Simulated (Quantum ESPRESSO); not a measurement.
# BiClO: field gradients at the nuclei

```xyz
6
Lattice="3.8934 0.0000 0.0000 0.0000 3.8934 0.0000 0.0000 0.0000 7.4932" Properties=species:S:1:pos:R:3 pbc="T T T"
Bi     0.0000     1.9467     6.2366
Bi     1.9467     0.0000     1.2566
Cl     1.9467     0.0000     4.8974
Cl     0.0000     1.9467     2.5958
O      0.0000     0.0000     0.0000
O      1.9467     1.9467     0.0000
```
The geometry is a computed Materials Project entry, not a measured one. It is BiClO in P4/nmm; whether this form has been observed was not checked. Stability against distortions was not tested. Forces on the atoms reach 0.29 eV/Å at this level.

Convention: |Vzz| is the largest principal value, η_Q = (Vxx − Vyy)/Vzz, |C_Q| = |eQVzz/h|. Cores are frozen. Against all-electron runs on small test molecules, this scheme's |Vzz| missed by −3 to −9 % on Cl, −2 to +6 % on O. Bi had no test against all-electron runs. Spin–orbit coupling is left out, a limit on Bi.

Quadrupole moments taken as inputs (sizes, barn, from the tables of PySCF and pymatgen): ²⁰⁹Bi 0.516, ³⁵Cl 0.0817, ¹⁷O 0.0256.

What do the calculations give at each independent site (field gradients by the PAW reconstruction of the field gradient on a scalar-relativistic PBE ground state (a modified build of Quantum ESPRESSO, JTH datasets), 25 Ha, k-mesh 6×6×3 through Γ)?


```json
[
 {"site": "Bi (atoms 1, 2)", "site symmetry": "4mm", "Vzz (a.u.)": "-1.138", "η_Q": "0.00", "∣C_Q∣ (MHz)": "138 (²⁰⁹Bi)"},
 {"site": "Cl (atoms 3, 4)", "site symmetry": "4mm", "Vzz (a.u.)": "-0.356", "η_Q": "0.00", "∣C_Q∣ (MHz)": "6.84 (³⁵Cl)"},
 {"site": "O (atoms 5, 6)", "site symmetry": "-4m2", "Vzz (a.u.)": "-0.041", "η_Q": "0.00", "∣C_Q∣ (MHz)": "0.25 (¹⁷O)"}
]
```
